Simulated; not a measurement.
Input:

MnPd:
```cif
data_Mn2Pd2
_chemical_formula_sum 'Mn2 Pd2'
_space_group_name_H-M_alt 'P 1'
_space_group_IT_number 1
_cell_length_a 3.88745
_cell_length_b 3.88745
_cell_length_c 3.66418
_cell_angle_alpha 90.000
_cell_angle_beta 90.000
_cell_angle_gamma 90.000
loop_
_space_group_symop_operation_xyz
  'x, y, z'
loop_
_atom_site_label
_atom_site_type_symbol
_atom_site_fract_x
_atom_site_fract_y
_atom_site_fract_z
_atom_site_occupancy
Mn1 Mn 0.00000 0.00000 0.00000 1
Mn2 Mn 0.50000 0.50000 0.00000 1
Pd1 Pd 0.50000 0.00000 0.50000 1
Pd2 Pd 0.00000 0.50000 0.50000 1
```
The run is spin-polarised.

This is the PBEsol-relaxed structure.

**Question.** All from plane-wave PAW PBEsol, unless another level is named. Give the magnetic order.

**Answer.** antiferromagnetic.

Space group P4/mmm (L1₀ or tetragonal B2). Its axis ratio, c/a = 1.33 in the two-atom chemical cell, departs by over 6 % from that of the usual cell of this phase: another minimum, or an error of the functional. Symmetry was held in the PBEsol relaxation, as lowered by the spin order; whether a distortion lowers the energy is not shown. The final state is antiferromagnetic, chosen from 5 collinear starts compared on coarse meshes (ties went to the first, and starts can fall back to one state), not a proven ground state.

Potentials: the later of the program's two PAW sets.
